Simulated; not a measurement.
SiRu (CsCl type), relaxed and computed with several functionals (plane waves, PAW).

```json
[
 {"functional": "PBEsol", "a (Å)": "___", "ΔH_f (eV/atom)": "___", "B₀ by P(V) fit (GPa)": "___"},
 {"functional": "r²SCAN", "a (Å)": "2.914", "ΔH_f (eV/atom)": "-0.65", "B₀ by P(V) fit (GPa)": "281"},
 {"functional": "LDA", "a (Å)": "2.893", "ΔH_f (eV/atom)": "-0.71", "B₀ by P(V) fit (GPa)": "288"}
]
```

**Question.** Complete the blanks.

**Answer.** 
- PBEsol, a (Å): 2.910
- PBEsol, ΔH_f (eV/atom): -0.72
- PBEsol, B₀ by P(V) fit (GPa): 277

Standing as an ambient phase not checked: SiRu, CsCl type. All cells were relaxed under the symmetry of their starts (and spin orders); stability against distortions was not tested throughout. Rows with no word on spin ran without spin polarisation. Scalar-relativistic: spin–orbit coupling is off unless named, which matters more the heavier the elements.

Potentials: the earlier of the program's two PAW sets. The files were generated under PBE; for other functionals the program regenerates the frozen cores, and for LDA and PBEsol the local potential too.

The program is a plane-wave DFT code.

Formation energies count from the lowest solids of the elements computed at the same level, not from gases.
